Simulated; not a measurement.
B₂O₃ in space group P3_121 (No. 152; B on 6c, O on 6c, O on 3a) under volume change, r²SCAN in a plane-wave PAW code, shape and atoms relaxed at each volume.

```json
[
 {"V (Å³/atom)": "8.320", "E − E(relaxed) (meV/atom)": "13.1", "P (GPa)": "5.77", "gap on the k-mesh (eV)": "7.53"},
 {"V (Å³/atom)": "8.594", "E − E(relaxed) (meV/atom)": "5.3", "P (GPa)": "3.38", "gap on the k-mesh (eV)": "7.49"},
 {"V (Å³/atom)": "8.868", "E − E(relaxed) (meV/atom)": "1.2", "P (GPa)": "1.47", "gap on the k-mesh (eV)": "7.42"},
 {"V (Å³/atom)": "9.143", "E − E(relaxed) (meV/atom)": "0.0", "P (GPa)": "0.00", "gap on the k-mesh (eV)": "7.36"},
 {"V (Å³/atom)": "9.417", "E − E(relaxed) (meV/atom)": "1.0", "P (GPa)": "-1.12", "gap on the k-mesh (eV)": "7.29"},
 {"V (Å³/atom)": "9.691", "E − E(relaxed) (meV/atom)": "3.7", "P (GPa)": "-1.96", "gap on the k-mesh (eV)": "7.22"},
 {"V (Å³/atom)": "9.965", "E − E(relaxed) (meV/atom)": "7.6", "P (GPa)": "-2.55", "gap on the k-mesh (eV)": "7.16"}
]
```

Problem. What does a third-order Birch–Murnaghan fit give for V₀, B₀ and B′?

Solution. V₀ = 9.14 Å³/atom, B₀ = 42.5 GPa, B′ = 8.0.

Problem. How does the gap respond to pressure near equilibrium?

Solution. dE_g/d ln V ≈ -2.1 eV, so dE_g/dP = −(dE_g/d ln V)/B₀ ≈ 51 meV/GPa (for the gap sampled on this mesh).

The first step of the workflow began from a Materials Project structure, measured or hypothetical; the Crystallography Open Database files this formula in space group No. 152, but the cells were not matched. Whether it is the stable phase at ambient conditions was not checked. The r²SCAN relaxation kept the symmetry of its start; whether a distortion lowers the energy is not shown.

Potentials: the later of the program's two PAW sets.
